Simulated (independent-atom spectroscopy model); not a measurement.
X-ray fluorescence of Rb₂AgMoF₆

Material: Rb₂AgMoF₆, density 4.677 g/cm³ (from a DFT-relaxed cell). Simulated primary fluorescence of a thick homogeneous sample (Sherman equation, xraylib cascade cross sections); no secondary enhancement or detector response. Only a fixed set of main lines is modelled (Kα, Kβ; from Sc Lℓ, Lη, Lα, Lβ1-4,6,15, Lγ1-3; from Gd Mα and Mβ, which are rough), and Siegbahn partners within 80 eV are merged at their weighted mean. Lines under 1 keV or 0.3 % are left out.

Conditions: 12 keV photons, incidence 60°, take-off 40° from the surface.

| energy (keV) | assignment | relative intensity | depth (μm) |
| --- | --- | --- | --- |
| 1.482 | Rb Lℓ | 0.84 | 0.70 |
| 1.542 | Rb Lη | 0.38 | 0.77 |
| 1.694 | Rb Lα1,2 | 28.3 | 0.97 |
| 1.752 | Rb Lβ1 | 14.7 | 1.0 |
| 1.823 | Rb Lβ3,4 | 3.0 | 0.69 |
| 2.016 | Mo Lℓ | 1.1 | 0.73 |
| 2.051 | Rb Lγ2,3 | 0.36 | 0.76 |
| 2.120 | Mo Lη | 0.33 | 0.76 |
| 2.293 | Mo Lα1,2 | 35.9 | 0.92 |
| 2.395 | Mo Lβ1 | 14.2 | 1.0 |
| 2.467 | Mo Lβ3,4 | 7.0 | 1.1 |
| 2.518 | Mo Lβ2,15 | 1.5 | 1.2 |
| 2.623 | Mo Lγ1 | 0.50 | 1.0 |
| 2.634 | Ag Lℓ | 2.9 | 0.95 |
| 2.806 | Ag Lη | 1.1 | 1.1 |
| 2.831 | Mo Lγ2,3 | 1.1 | 1.1 |
| 2.984 | Ag Lα1,2 | 100.0 | 1.2 |
| 3.151 | Ag Lβ1 | 46.7 | 1.4 |
| 3.223 | Ag Lβ3,4 | 20.2 | 1.5 |
| 3.256 | Ag Lβ6 | 0.88 | 1.5 |
| 3.348 | Ag Lβ2,15 | 12.2 | 1.6 |
| 3.520 | Ag Lγ1 | 4.7 | 1.5 |
| 3.747 | Ag Lγ2,3 | 3.9 | 1.6 |

The depth is the 1/e sampling depth of each line in this geometry.

Question: How do the shares of the listed intensity compare with the atomic fractions?

Answer: Ag: 63.8 % of the intensity, 10.0 % of the atoms; Mo: 20.5 % of the intensity, 10.0 % of the atoms; Rb: 15.8 % of the intensity, 20.0 % of the atoms. Excitation, fluorescence yield and absorption in the matrix differ from line to line. No peak is listed for F (not excited, outside the range or under the cut).
